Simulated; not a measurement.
AsP2Se2, settings compared

Launch command:

```bash
dft run input.yaml --threads 1 --pin off --max-ram 2560MiB --backend cpu --events-out ev --progress --plain --runs-dir out
```

input.yaml:

```yaml
crystal:
  lattice:
    - [0.0, 3.869611, 0.0]
    - [5.25364, -1.934806, 0.0]
    - [-0.046095, 1.934806, -11.041578]
  atoms:
    - { symbol: P, position: [0.9548, 0.7341, 0.8245] }
    - { symbol: P, position: [0.0452, 0.2659, 0.1755] }
    - { symbol: P, position: [0.8119, 0.2259, 0.6021] }
    - { symbol: P, position: [0.1881, 0.7741, 0.3979] }
    - { symbol: As, position: [0.3942, 0.7728, 0.9844] }
    - { symbol: As, position: [0.6058, 0.2272, 0.0156] }
    - { symbol: Se, position: [0.2114, 0.1852, 0.7624] }
    - { symbol: Se, position: [0.7886, 0.8148, 0.2376] }
    - { symbol: Se, position: [0.5937, 0.779, 0.5916] }
    - { symbol: Se, position: [0.4063, 0.221, 0.4084] }
  symmetry: { tolerance: 0.0003 }
kpoints:
  mp_grid: { grid: [5, 5, 5], shift: [0, 0, 0] }
magnetization:
  spin_polarized: false
scf:
  occupations: { method: fermi_dirac }
hamiltonian:
  pseudopotentials: { kind: paw }
  xc: r2scan
basis:
  ecutwfc: 500
output:
  forces: true
  stress: true
  eigenvalues: true
```

Origin of the cell: a known structure type with other elements, at an estimated volume, so it need not be a known compound.

The smearing width isn't typed, so it takes its default of 0.1 eV.

Output of this run (shortened):

```
Pseudopotentials: kind: paw
Pseudopotential: P, paw, valence charge 5, recommended cutoff 500 eV (meta_gga), P.paw
Pseudopotential: As, paw, valence charge 15, recommended cutoff 500 eV (meta_gga), As.paw
Pseudopotential: Se, paw, valence charge 16, recommended cutoff 500 eV (meta_gga), Se.paw
Functional definition: r2SCAN
  exchange = r2scan_x(k0 = k0, k1 = k1, a1 = a1)
  correlation = r2scan_c
Crystal: 10 atoms, lattice volume = 224.470 Å³
Basis set: ecut = 500 eV, 5681 PW (Γ), exchange–correlation on 120×180×360 points (64 copies of the dense FFT grid, shifted against one another)
Bands: 69, of which v1, the nominal top of the filled ones, is band 57 counted from 1 (56 counted from 0)
Symmetry: 4 space group operations
[… 11 lines left out …]
Initial density: superposition of atomic densities (neutral atoms: chi_scale 0, normalization atom), corrected by the library's trained network
Functional: x = r2scan, c = r2scan; τ floored in thin density (d = 2e-4 eV/Å³)
SCF iter   1: F=—  HF=-34676.276804 eV  Δρ=7.72e-3  dr2=2.70e-1  dr2_τ=2.66e-2
SCF iter   2: F=—  HF=-34676.251318 eV  Δρ=2.71e-3  dr2=1.84e-2  dr2_τ=2.15e-3  defer=19
SCF iter   3: F=—  HF=-34676.250552 eV  Δρ=1.27e-3  dr2=3.23e-3  dr2_τ=1.14e-4  defer=19
SCF iter   4: F=—  HF=-34676.251233 eV  Δρ=3.64e-4  dr2=3.01e-4  dr2_τ=1.30e-5  defer=19
SCF iter   5: F=—  HF=-34676.251320 eV  Δρ=7.94e-5  dr2=1.76e-5  dr2_τ=3.46e-7  defer=19
SCF iter   6: F=—  HF=-34676.251405 eV  Δρ=2.98e-5  dr2=3.04e-6  dr2_τ=1.22e-7  defer=19
SCF iter   7: F=—  HF=-34676.251405 eV  Δρ=9.15e-6  dr2=3.44e-7  dr2_τ=1.92e-8  defer=19
SCF iter   8: F=—  HF=-34676.251406 eV  Δρ=4.35e-6  dr2=1.35e-7  dr2_τ=4.29e-9
SCF iter   9: F=-34676.251406 eV  HF=-34676.251406 eV  Δρ=1.57e-6  dr2=9.35e-9  dr2_τ=1.38e-10
SCF 1 converged in 9 iterations: F = -34676.251406 eV  dr2 = 9.35e-9
SCF converged after 9 iterations
Free energy (F): -34676.251406 eV
Harris-Foulkes:  -34676.251406 eV  (|F-HF|=2.34e-9)
Internal energy: -34676.236779 eV  (E = F + TS)
E sigma→0 (E₀):  -34676.244092 eV
Entropy (-TS):   -0.014627 eV (-1.463 meV/atom)
Fermi energy:    7.890471 eV
--- Per-component energies (eV) ---
  E_band       = -2134.669157
  E_kinetic    = 933.226574
  E_local      = -14227.628529  (includes V_loc(G=0)·N_el)
  E_nonlocal   = -3586.151754
  E_hartree    = 7152.965196
  E_xc         = -762.083650
  E_vxc        = -835.372685  (∫ρ·V_xc dr)
  E_paw        = -13698.957593  (= ΣΔE_a)
  E_vpaw       = 1233.767249  (= ΣTr[D̂ρ^β])
  E_aug_tail   = -0.000848  (compensation charges beyond the density's cutoff)
  E_vtau       = 41.563442  (kinetic-family band-sum trace: ∫τ·v_τ [+ j·A + Jᵃ·Aᵃ] dr)
  E_ewald      = -10477.268910
  E_core_change = -10.337265  (= ΣΔE_core)
  E_smearing   = -0.014627  (= −TS)
  Σ components = -34676.251406   (vs F -34676.251406, Δ=0.00e0)
--- Forces (eV/Å), atoms counted from 1 ---
  atom   1  P      1.467117    -0.000000    -1.121379
[… 4 lines left out …]
  atom   6  As     0.372231     0.000000    -1.350082
  atom   7  Se    -0.562932     0.000000    -0.170368
  atom   8  Se     0.562932    -0.000000     0.170368
  atom   9  Se     0.710158    -0.000000     0.988125
  atom  10  Se    -0.710158     0.000000    -0.988125
  max |Σ_I F_I| component: 1.11e-16 eV/Å
--- Stress (GPa, compression-positive) ---
       -4.891806      -0.000000      -1.766958
       -0.000000      -6.348661       0.000000
       -1.766958       0.000000      -6.109303
  P = ⅓ Tr σ = -5.7833 GPa (-57.833 kbar)
```

The same input was run again with these changes:

1. `basis.ecutwfc` 500 → "40.4 Ry"; `basis.ecutrho_ratio` default → 9
2. `crystal.symmetry` { tolerance: 0.0003 } → { detect: false }; `scf.convergence.dr2_threshold` default → 1.0e-09

```csv
run,end,SCF iterations,P (GPa),max force component (eV/Å),moment (μB),ΔE(σ→0) (meV/atom)
base,converged,9,-5.78,1.566,–,0
1,converged,9,-5.78,1.566,–,-0.20
2,cut by time,10,–,–,–,–
```

Energies are compared only where functional, datasets, charge and starting cell are the same.

Time of the base run: 79 s on 1 thread of Intel(R) Xeon(R) Platinum 8259CL CPU @ 2.50GHz (Skylake/Cascade Lake), with other jobs on the host, peak memory 1.3 GiB, from the program's own first density.
